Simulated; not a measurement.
# Screening candidate structures of ZrSi₇

Level of theory: DFT PBE, scalar-relativistic, plane waves, PAW. The screen uses 420 eV, coarse Γ-centred meshes (up to 0.6 Å⁻¹ on the start cell), Gaussian smearing of 0.2 eV, tolerances of 0.08 eV/Å and 0.8 GPa and 16 steps at most, with the symmetry of each start kept. No spin polarisation. Energies are free energies per atom, good to about 0.1 eV/atom between metallic cells, end volumes are rough, and groups of ends are read at 0.1 Å.

The candidates are structure types from databases with the species swapped, cells proposed by chemical analogy and random cells on Wyckoff sites, with guessed sizes.

| # | made from | sites | V start (Å³/atom) |
| --- | --- | --- | --- |
| 1 | proposed by analogy (Pm-3m) | Zr 1a; Si 3d, 3c, 1b | 14.7 |
| 2 | random sites (Cmmm) | Zr 2c; Si 8n, 4l, 2d | 17.5 |
| 3 | proposed by analogy (P-43m) | Zr 1a; Si 4e, 3c | 17.6 |
| 4 | random sites (I4mm) | Zr 2a; Si 8c, 4b, 2a | 17.4 |
| 5 | random sites (I4/mmm) | Zr 2a; Si 8j, 4e, 2b | 17.4 |
| 6 | random sites (Fm-3m) | Zr 4b; Si 24e, 4a | 15.1 |
| 7 | random sites (P6mm) | Zr 1a; Si 3c, 3c, 1a | 15.9 |
| 8 | Mg7Sc cell (Fm-3m) | Zr 4a; Si 4b, 24d | 20.5 |
| 9 | proposed by analogy (P6/mmm) | Zr 1a; Si 6i, 1b | 14.7 |
| 10 | Si7Ge cell (P-43m) | Zr 1a; Si 4e, 3c | 20.0 |
| 11 | random sites (I4/mmm) | Zr 2b; Si 4d, 4c, 2a, 4e | 16.0 |
| 12 | random sites (F-43m) | Zr 4c; Si 16e, 4d, 4a, 4b | 15.7 |
| 13 | random sites (R3m) | Zr 3a; Si 18c, 3a | 17.5 |
| 14 | random sites (P6mm) | Zr 1a; Si 6d, 1a | 17.9 |
| 15 | random sites (F-43m) | Zr 4d; Si 24f, 4c | 18.2 |
| 16 | random sites (F-43m) | Zr 4c; Si 24f, 4b | 19.1 |
| 17 | random sites (R-3m) | Zr 3a; Si 18f, 3b | 18.5 |
| 18 | random sites (P-3m1) | Zr 1b; Si 6i, 1a | 18.0 |
| 19 | random sites (I4/mmm) | Zr 2b; Si 8i, 4d, 2a | 18.1 |
| 20 | random sites (F-43m) | Zr 4c; Si 24f, 4a | 18.0 |
| 21 | random sites (I4mm) | Zr 2a; Si 8d, 4b, 2a | 18.7 |
| 22 | proposed by analogy (P4/mmm) | Zr 1a; Si 1c, 4i, 1b, 1d | 14.7 |
| 23 | random sites (P6/mmm) | Zr 1b; Si 6m, 1a | 16.0 |
| 24 | random sites (P-6m2) | Zr 1e; Si 6n, 1d | 18.0 |
| 25 | random sites (C2/m) | Zr 2c; Si 8j, 2a, 4e | 15.9 |
| 26 | Mg7Sb cell (P-6m2) | Zr 1b; Si 3k, 3j, 1e | 19.1 |
| 27 | Mg7Sn cell (P-6m2) | Zr 1a; Si 3j, 3k, 1d | 18.8 |
| 28 | random sites (P6/mmm) | Zr 1a; Si 6j, 1b | 18.8 |
| 29 | YMg7 cell (P-6m2) | Zr 1a; Si 3j, 3k, 1f | 20.5 |
| 30 | random sites (Pm-3m) | Zr 1a; Si 6e, 1b | 18.1 |
| 31 | random sites (F222) | Zr 4d; Si 4a, 8j, 8f, 8i | 17.1 |
| 32 | LiPt7 cell (Fm-3m) | Zr 4b; Si 4a, 24d | 14.8 |
| 33 | Mg7Cu cell (P-6m2) | Zr 1e; Si 3j, 3k, 1b | 19.5 |
| 34 | proposed by analogy (Fm-3m) | Zr 4a; Si 24d, 4b | 14.7 |
| 35 | Fe7Co cell (Im-3m) | Zr 2a; Si 6b, 8c | 15.8 |

**Question.** Rank the ends, and say which starts fall together.

**Answer.** The lowest end has space group P6/mmm (No. 191) and 15.4 Å³/atom; candidates 7 and 9 both fall into it. The lowest start before relaxing, candidate 32, ends close behind. 2 other ends lie within 0.1 eV/atom of it, so the top isn't resolved yet.

| # | E start (eV/atom) | E end (eV/atom) | end group | V end (Å³/atom) | finished | same end as |
| --- | --- | --- | --- | --- | --- | --- |
| 7 | 2.40 | 0.00 | P6/mmm | 15.4 | yes | - |
| 9 | 0.14 | 0.00 | P6/mmm | 15.4 | yes | 7 |
| 13 | 6.41 | 0.02 | R3m | 16.4 | stopped early | - |
| 22 | 0.15 | 0.10 | P4/mmm | 15.2 | yes | - |
| 34 | 0.12 | 0.11 | Fm-3m | 15.4 | yes | - |
| 32 | 0.12 | 0.11 | Fm-3m | 15.4 | yes | 34 |
| 4 | 0.38 | 0.11 | Fm-3m | 15.3 | yes | 34 |
| 15 | 1.20 | 0.11 | Fm-3m | 15.5 | yes | 34 |
| 27 | 0.36 | 0.14 | P-6m2 | 15.9 | yes | - |
| 26 | 0.37 | 0.14 | P-6m2 | 15.9 | yes | 27 |
| 33 | 0.44 | 0.14 | P-6m2 | 15.8 | yes | 27 |
| 29 | 0.55 | 0.14 | P-6m2 | 15.9 | yes | 27 |
| 35 | 0.20 | 0.20 | Im-3m | 15.8 | yes | - |
| 8 | 0.51 | 0.22 | Fm-3m | 15.7 | yes | 34 |
| 25 | 2.93 | 0.24 | Cmmm | 16.6 | yes | - |
| 17 | 4.37 | 0.25 | R-3m | 16.4 | yes | - |
| 20 | 0.41 | 0.25 | F-43m | 18.4 | yes | - |
| 16 | 9.65 | 0.26 | F-43m | 18.4 | yes | 20 |
| 10 | 0.45 | 0.26 | P-43m | 22.5 | yes | - |
| 3 | 1.09 | 0.26 | P-43m | 22.4 | yes | 10 |
| 1 | 0.44 | 0.27 | Pm-3m | 17.5 | yes | - |
| 11 | 0.39 | 0.29 | I4/mmm | 17.7 | yes | - |
| 21 | 0.86 | 0.31 | I4mm | 19.2 | yes | - |
| 31 | 1.98 | 0.31 | F222 | 17.8 | yes | - |
| 24 | 5.36 | 0.36 | P-6m2 | 20.4 | yes | - |
| 2 | 1.07 | 0.44 | Cmmm | 18.1 | yes | - |
| 18 | 1.50 | 0.50 | P-3m1 | 22.9 | yes | - |
| 14 | 5.13 | 0.56 | P6mm | 29.5 | yes | - |
| 23 | 7.91 | 0.64 | P6/mmm | 27.4 | yes | - |
| 28 | 3.80 | 0.86 | P6/mmm | 29.9 | yes | - |
| 19 | 2.18 | 1.02 | I4/mmm | 24.0 | yes | - |
| 6 | 3.56 | 1.05 | Fm-3m | 28.8 | yes | - |
| 5 | 2.54 | 1.15 | I4/mmm | 26.6 | yes | - |
| 30 | 6.90 | 1.66 | Pm-3m | 48.3 | yes | - |
| 12 | 5.28 | 1.84 | F-43m | 30.9 | yes | - |

Energies count from the lowest end; groups are read at 0.1 Å. Cells stopped early, at the step cap or the time limit, are upper bounds. Ends are matched loosely, so a merged end can be a slightly distorted copy, and ends listed apart can be strained forms of one structure.

The runs shown took about 7.4 CPU minutes on AMD EPYC 9R45 96-Core Processor (Zen 5), a shared host. Some candidate types were left out of the draw beforehand, so a known form may be missing.
